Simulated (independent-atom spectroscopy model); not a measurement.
## Angle-resolved photoemission from 0.91 nm Be on SiC

Simulated: angle-resolved photoelectron peak ratio of a uniform film on a substrate, with effective attenuation lengths from TPP-2M inelastic mean free paths (nominal band gaps) corrected for elastic scattering by the single-scattering albedo, Dirac-Hartree-Slater cross sections, magic-angle geometry in the dipole approximation. Angles are from the surface normal. Film Be (1.8 g/cm³) on SiC (3.21 g/cm³), photon energy 1486.7 eV, peaks Be 1s (film) and C 1s (substrate).

Attenuation lengths: 3.08 nm for the film peak in the film, 2.75 nm for the substrate peak in the film and 2.32 nm in the substrate.

The ratio is R = R∞·[1 − exp(−d/(L_f cos θ))]/exp(−d/(L_s cos θ)), with L_f and L_s the first two lengths and R∞ = 0.6465 the ratio of the bulk signals, which holds the third.

```tsv
emission angle (°)	film/substrate ratio
0	0.230
10	0.235
20	0.248
30	0.274
40	0.319
45	0.353
50	0.399
55	0.463
```
